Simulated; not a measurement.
## What a strained Bi₂Se₃ layer does to its nuclei

Cell: an entry of the Crystallography Open Database (COD), ions relaxed with PBE at fixed cell.

```
CELL_PARAMETERS angstrom
1.96496 1.13447 9.14266
-1.96496 1.13447 9.14266
0.00000 -2.26894 9.14266
ATOMIC_POSITIONS crystal
Bi 0.59732 0.59732 0.59732
Bi 0.40268 0.40268 0.40268
Se 0.79544 0.79544 0.79544
Se 0.20456 0.20456 0.20456
Se 0.00000 0.00000 0.00000
```

Atom numbers follow the list; atoms alike are taken as one site, whose name carries the number of the first.

All values are calculated (DFT, PBE, plane waves and PAW, scalar-relativistic, 420 eV cutoff, Γ-centred 14×14×14 k-points, Fermi–Dirac smearing 0.05 eV), not measured.

The cell is stretched along z (the third Cartesian axis of the run's cell), x and y held, and the ions relax again each time.

| strain along z (%) | Bi: V along z (10²¹ V/m²) | Se3: V along z (10²¹ V/m²) | Se5: V along z (10²¹ V/m²) |
| --- | --- | --- | --- |
| -3 | ? | ? | ? |
| -2 | 2.14 | 3.76 | 8.43 |
| -1 | 2.36 | 4.01 | 8.94 |
| 0 | 2.53 | 4.21 | 9.43 |
| +1 | 2.70 | 4.46 | 9.94 |
| +2 | 2.79 | 4.65 | 10.41 |
| +3 | 2.85 | 4.81 | 10.87 |

**Question.** Estimate the row at -3 % from the others.

**Answer.** Bi: 1.87; Se3: 3.46; Se5: 7.87. Worked for Bi: a straight line through the other 6 rows has a slope of 0.142 × 10²¹ V/m² per per cent of strain and gives 2.07 at -3 %, against 1.87 from the run; over all rows the step per per cent runs from 0.28 at the compressed end to 0.054 at the stretched end, so the response isn't a straight line. Worked for Se3: a straight line through the other 6 rows has a slope of 0.211 × 10²¹ V/m² per per cent of strain and gives 3.58 at -3 %, against 3.46 from the run; over all rows the step per per cent runs from 0.31 at the compressed end to 0.16 at the stretched end, so the response isn't a straight line.

At this cell the PBE pressure is 12 GPa, so with PBE the cell would grow if it were relaxed. The entry's cell may itself be off. With no gap above 0.1 eV, as in a metal, the gradients can converge slowly in k. Spin–orbit coupling is left out, which by the program's warning shifts gradients at and beside heavy atoms such as Bi by some per cent, and by up to a factor of two. Semilocal functionals make gaps too small and can close them, so the real compound need not be a metal.

Timing: 7 timed runs behind this (inputs of 5 atoms) took 2.1 to 3.6 min of wall time each (median 2.8 min), on one thread of Intel Xeon 6975P-C (Granite Rapids). Launch command: `dft run input.yaml --threads 1 --pin off --max-ram 3072MiB --backend cpu --events-out ev --progress --plain --runs-dir out`. The hosts were shared, so the times are rough. The program was a development build.
